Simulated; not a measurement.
## CaHI, vacancy hop by nudged elastic band

input.yaml:

```yaml
crystal:
  lattice:
    - [8.07332, 0.0, 0.0]
    - [0.0, 8.07332, 0.0]
    - [0.0, 0.0, 8.86558]
  atoms:
    - { symbol: Ca, position: [0.00452406, 0.2534717, 0.16015286] }
    - { symbol: Ca, position: [0.24908073, -0.00344697, 0.84259603] }
    - { symbol: H, position: [0.0025071, 0.00464511, -0.00376555] }
    - { symbol: H, position: [0.24500362, 0.25030421, -0.00414169] }
    - { symbol: I, position: [0.00143503, 0.24990707, 0.67224609] }
    - { symbol: I, position: [0.25050084, -2.962e-05, 0.32286922] }
    - { symbol: Ca, position: [0.0012376, 0.74949346, 0.1631732] }
    - { symbol: Ca, position: [0.25124029, 0.50385417, 0.83881915] }
    - { symbol: H, position: [-0.00139335, 0.4987731, -0.00449886] }
    - { symbol: H, position: [0.24910149, 0.74719389, 0.00291027] }
    - { symbol: I, position: [-0.00190906, 0.75286295, 0.68008079] }
    - { symbol: I, position: [0.2482558, 0.49879758, 0.32665949] }
    - { symbol: Ca, position: [0.5002826, 0.25014012, 0.15590647] }
    - { symbol: H, position: [0.50279111, 0.00227082, 0.00085493] }
    - { symbol: H, position: [0.74776932, 0.25111093, 0.00204657] }
    - { symbol: I, position: [0.50020187, 0.25374125, 0.6782084] }
    - { symbol: I, position: [0.75069083, 0.00408436, 0.32642198] }
    - { symbol: Ca, position: [0.5039643, 0.75015148, 0.15789669] }
    - { symbol: Ca, position: [0.75198485, 0.49891893, 0.84116655] }
    - { symbol: H, position: [0.50045872, 0.4978333, 0.00264048] }
    - { symbol: H, position: [0.75114689, 0.74937444, 0.0034836] }
    - { symbol: I, position: [0.50332574, 0.74874706, 0.6792469] }
    - { symbol: I, position: [0.7506501, 0.49904253, 0.32514076] }
kpoints:
  mp_grid: { grid: [2, 2, 2] }
magnetization:
  spin_polarized: false
scf:
  occupations: { method: fermi_dirac, width: 0.05 }
hamiltonian:
  pseudopotentials: { kind: paw }
  xc: pbe
basis:
  ecutwfc: 420
neb:
  images: 3
  relax_end_points: true
  climbing: true
  f_tol: 0.1
  max_iterations: 40
  order_check: false
  final_atoms:
    - { symbol: Ca, position: [0.00452406, 0.2534717, 0.16015286] }
    - { symbol: Ca, position: [0.24908073, -0.00344697, 0.84259603] }
    - { symbol: H, position: [0.0025071, 0.00464511, -0.00376555] }
    - { symbol: H, position: [0.24500362, 0.25030421, -0.00414169] }
    - { symbol: I, position: [0.00143503, 0.24990707, 0.67224609] }
    - { symbol: I, position: [0.25050084, -2.962e-05, 0.32286922] }
    - { symbol: Ca, position: [0.0012376, 0.74949346, 0.1631732] }
    - { symbol: Ca, position: [0.25124029, 0.50385417, 0.83881915] }
    - { symbol: H, position: [-0.00139335, 0.4987731, -0.00449886] }
    - { symbol: H, position: [0.24910149, 0.74719389, 0.00291027] }
    - { symbol: I, position: [-0.00190906, 0.75286295, 0.68008079] }
    - { symbol: I, position: [0.2482558, 0.49879758, 0.32665949] }
    - { symbol: Ca, position: [0.5002826, 0.25014012, 0.15590647] }
    - { symbol: H, position: [0.50279111, 0.00227082, 0.00085493] }
    - { symbol: H, position: [0.74776932, 0.25111093, 0.00204657] }
    - { symbol: I, position: [0.50020187, 0.25374125, 0.6782084] }
    - { symbol: I, position: [0.75069083, 0.00408436, 0.32642198] }
    - { symbol: Ca, position: [0.75039841, 1.00000245, -0.16003666] }
    - { symbol: Ca, position: [0.75198485, 0.49891893, 0.84116655] }
    - { symbol: H, position: [0.50045872, 0.4978333, 0.00264048] }
    - { symbol: H, position: [0.75114689, 0.74937444, 0.0034836] }
    - { symbol: I, position: [0.50332574, 0.74874706, 0.6792469] }
    - { symbol: I, position: [0.7506501, 0.49904253, 0.32514076] }
```

The command:

```bash
dft run input.yaml --threads 4 --pin off --max-ram 8192MiB --backend cpu --events-out ev --progress --plain --runs-dir out
```

Origin of the cell: a database entry, scaled a little.

The cell is 2×2×1 cells of CaHI with one Ca taken out; atom 18 (Ca) hops into the empty site, 4.00 Å away before the end points are relaxed. All atoms were shaken by about 0.02 Å first.

Output (shortened):

```
SCF iter   1: F=—  HF=-72967.280861 eV  Δρ=3.12e-3  dr2=2.32e-1  defer=72
SCF iter   2: F=—  HF=-72967.253452 eV  Δρ=1.69e-3  dr2=4.85e-2  defer=123
SCF iter   3: F=—  HF=-72967.247265 eV  Δρ=1.23e-3  dr2=1.64e-2  defer=123
[… 6 lines left out …]
SCF iter  10: F=—  HF=-72967.244256 eV  Δρ=9.80e-6  dr2=1.04e-6  defer=123
SCF iter  11: F=—  HF=-72967.244256 eV  Δρ=4.35e-6  dr2=1.69e-7  defer=123
SCF iter  12: F=-72967.244256 eV  HF=-72967.244256 eV  Δρ=2.08e-6  dr2=4.66e-8
NEB iter   1: max|band force component| = 3.490e0 eV/Å  barrier→ = 3.2468 eV  barrier← = 3.2468 eV  Δτ_max = 0.1993 Å  (65 SCF iters)
NEB iter   2: max|band force component| = 1.534e0 eV/Å  barrier→ = 1.7031 eV  barrier← = 1.7031 eV  Δτ_max = 0.1559 Å  (41 SCF iters)
NEB iter   3: max|band force component| = 4.537e-1 eV/Å  barrier→ = 1.2544 eV  barrier← = 1.2544 eV  CI = image 2  Δτ_max = 0.0651 Å  (35 SCF iters)
NEB iter   4: max|band force component| = 1.350e-1 eV/Å  barrier→ = 1.1474 eV  barrier← = 1.1474 eV  CI = image 2  Δτ_max = 0.0336 Å  (30 SCF iters)
NEB iter   5: max|band force component| = 2.406e-2 eV/Å  barrier→ = 1.1293 eV  barrier← = 1.1293 eV  CI = image 2  Δτ_max = 0.0000 Å  (28 SCF iters)
--- NEB band (5 images, 5 band iterations, 199 SCF iterations, 115 more in tests of the images' electronic states and relaxations of end points) ---
  forward barrier  = 1.129292 eV
  backward barrier = 1.129314 eV
  lagrangian_above_aufbau_ev (what the smearing adds, to first order; not taken off the barriers): saddle image -0.094742 eV, end points -0.064079 and -0.065119 eV
  climbing image's point = of an order that was not read
  energies are F+E_penalty+E_count in eV, relative to image 0
  image     s (Å)  Δ vs image 0  max|band force component| (eV/Å)
      0    0.0000      0.000000                                 —
      1    1.0535      0.410484                          2.069e-2
  *   2    2.1064      1.129292                          2.406e-2
      3    3.1577      0.410654                          2.033e-2
      4    4.2094     -0.000022                                 —
```

The converged band:

```tsv
image	path over all atoms (Å)	ΔF (eV)	Ca x	y	z (Å)
0	0.00	0.000	4.06	6.07	1.11
1	1.05	0.410	4.44	6.46	0.51
2	2.11	1.129	5.05	7.07	0.00
3	3.16	0.411	5.66	7.68	-0.50
4	4.21	0.000	6.04	8.06	-1.10
```

Highest image (2), forces in eV/Å:

```xyz
23
Lattice="8.073 0.000 0.000 0.000 8.073 0.000 0.000 0.000 8.866" Properties=species:S:1:pos:R:3:forces:R:3 pbc="T T T" image=2
Ca   -0.054    1.964    1.170   -0.005   -0.005    0.023
Ca    1.842    0.068    7.658   -0.018    0.003   -0.022
H    -0.009   -0.067    0.113    0.007    0.009   -0.008
H     1.929    2.116    0.005   -0.002    0.001    0.000
I    -0.010    2.008    5.996    0.000    0.000   -0.016
I     1.999    0.066    2.829   -0.008   -0.002    0.010
Ca    0.184    5.995    1.217    0.019   -0.003    0.021
Ca    2.081    4.099    7.705    0.005    0.005   -0.024
H     0.098    3.948    0.004    0.001   -0.002    0.000
H     2.037    6.131   -0.105   -0.008   -0.009    0.009
I     0.025    5.998    6.047    0.008    0.001   -0.010
I     2.036    4.055    2.878    0.001    0.001    0.016
Ca    3.977    2.202    1.217   -0.003    0.019    0.020
H     3.594    0.448    0.006   -0.008    0.009    0.000
H     5.988    2.010    0.113    0.008    0.007   -0.008
I     3.980    2.043    6.047    0.001    0.008   -0.010
I     6.003   -0.051    2.790   -0.012   -0.012   -0.019
Ca    5.049    7.068    0.001    0.000    0.000    0.000
Ca    6.123    3.860    7.658    0.003   -0.018   -0.022
H     4.112    4.055   -0.105   -0.009   -0.008    0.009
H     6.504    5.613    0.006    0.009   -0.008    0.000
I     4.094    6.112    6.079    0.012    0.012    0.020
I     6.121    4.018    2.829   -0.001   -0.008    0.010
```

Barrier of this path: 1.13 eV forwards, 1.13 eV backwards, after 5 band iterations.

Caveats: no spin-orbit coupling, though heavy elements are present; the k mesh is coarse if the cell is a metal; a small cell with a neutral vacancy and no spin, whose shape can make like sites unlike; the cell is held at a rescaled volume, and strain moves barriers; the hop was drawn among near neighbours and need not be the easiest path; few images and a loose tolerance, and neither the top nor the ends were tested for their order.

The run took 4.8 min on 4 threads of AMD EPYC 7B13 (Zen 3) (shared host), peak memory 3 GiB, from the program's own first density.
